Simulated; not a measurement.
Stress against strain in Li

```xyz
2
Lattice="3.1110 0.0000 0.0000 -1.5555 2.6942 0.0000 0.0000 0.0000 5.0930" Properties=species:S:1:pos:R:3 pbc="T T T"
Li    0.0000    1.7961    1.2732
Li    1.5555    0.8981    3.8197
```

Atoms are numbered in the order listed.

The conventional cell has a = 3.111 Å, b = 3.111 Å, c = 5.093 Å, α = 90.00°, β = 90.00°, γ = 120.00°. Around Li (atom 1) lie 12 Li at 3.11 to 3.12 Å.

The cell is a measured one (Crystallography Open Database entry 9011003); the temperature and pressure of the measurement aren't taken into account, and nothing was relaxed.

Level of theory: DFT, PBEsol, all-electron LAPW, scalar-relativistic.

Numerical set-up: a Γ-centred 15×15×8 k mesh, Fermi–Dirac smearing of 0.08 eV, basis error target 0.5 meV/atom, no spin polarisation.

The strain is applied along the Cartesian axes of the cell as listed (the other components stay zero). Fractional coordinates are held (clamped ions).

σ is the change of stress from the unstrained cell, whose pressure is -0.67 GPa (positive in compression); in σ tension is positive, so slopes are stress–strain coefficients at that pressure. In a metal the k mesh adds noise.

Only quantities that a quadratic follows smoothly over the whole series are listed; rougher ones are left out.

```csv
εzz,σzz (GPa),σxx (GPa)
-0.0300,-0.73,-0.19
-0.0200,-0.49,-0.12
-0.0100,-0.24,-0.05
0.0000,0.00,0.00
0.0200,0.49,0.08
0.0300,0.73,0.12
```

Q: Fit the series and read off the stiffness at zero strain.

A: Least-squares fits y = p0 + p1 x + p2 x² to the rows give σzz (GPa): p1 = 24.4, p2 = -1.8; σxx (GPa): p1 = 5.1, p2 = -41. So C33 = 24 GPa and C13 = 5 GPa, for these axes.

Q: One run, at εzz = 0.0100, is withheld. Predict its row.

A: The fits give 0.24, 0.05; the run gave 0.24, 0.05.

Run times: 7 timed runs behind this (inputs of 2 atoms) took 2.3 to 3.7 s of wall time each (median 2.3 s), on one thread of Arm Neoverse V2. Launch command: `dft run input.yaml --threads 1 --pin off --max-ram 3072MiB --backend cpu --events-out ev --progress --plain --runs-dir out`. The hosts were shared with other jobs. The program was a development build.
